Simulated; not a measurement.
Starting cell, SiSe2 (SiS2 type, space group Ibam):

```
SiSe2
1.0
   -3.30744     5.63456     2.96628
    3.30744    -5.63456     2.96628
    3.30744     5.63456    -2.96628
Se Si
4 2
Direct
  0.39015   0.31084   0.70100
  0.89015   0.18916   0.07931
  0.10985   0.81084   0.92069
  0.60985   0.68916   0.29900
  0.25000   0.25000   0.00000
  0.75000   0.75000   0.00000
```

Two-dimensional scan of atom 4 (Se, nearest neighbour Si at 2.302 Å; its periodic images, 5.9 Å or more away, move with it): u runs along (1.000, 0.000, 0.000), v along (0.000, 1.000, 0.000) (Cartesian). Cell and other atoms are fixed.

Computed with PBE (plane waves to 420 eV, PAW, scalar-relativistic). k mesh 6×6×6 (Γ-centred), Fermi-Dirac smearing 0.05 eV. The energy includes the smearing's −TS. Compression counts positive. SiSe2 was relaxed with its symmetry unable to fall. PBE lacks dispersion forces, so the relaxed cell holds the SiSe2 chains too far apart and its volume is larger than that of the real crystal. The zero of ΔE is the undisplaced structure. Axes are in Å.

ΔE (eV/cell), with u across and v down:

```tsv
v \ u	-0.580	-0.290	0.000	0.290	0.580
-0.580	9.020	4.249	1.356	0.329	0.594
-0.290	4.298	1.745	0.349	0.118	0.704
0.000	1.392	0.356	0.000	0.308	1.077
0.290	0.339	0.116	0.306	0.863	1.656
0.580	0.585	0.691	1.070	1.655	2.347
```

P (GPa), with u across and v down:

```
v \ u   -0.580  -0.290  0.000  0.290  0.580
------  ------  ------  -----  -----  -----
-0.580    18.4    11.0    5.1    1.2   -1.1
-0.290    11.1     6.3    2.3   -0.4   -1.9
0.000      5.3     2.4    0.0   -1.6   -2.5
0.290      1.3    -0.3   -1.6   -2.5   -2.9
0.580     -1.0    -1.8   -2.5   -2.9   -3.0
```

Summary:

- Principal force constants in the plane (five-point differences of the forces): 1.2 and 14.9 eV/Å²
- Softest direction at the centre: 135° from u towards v
- Centre of the map: a minimum
- Lowest place on the grid: u = 0.000 Å, v = 0.000 Å (0 meV/cell)
- Highest place on the grid: u = -0.580 Å, v = -0.580 Å (9020 meV/cell)

The 25 points together took very roughly 19 core-minutes.

(A displaced cell: forces are minus the slopes of the energy, force constants its curvatures, and phonons follow from these.)
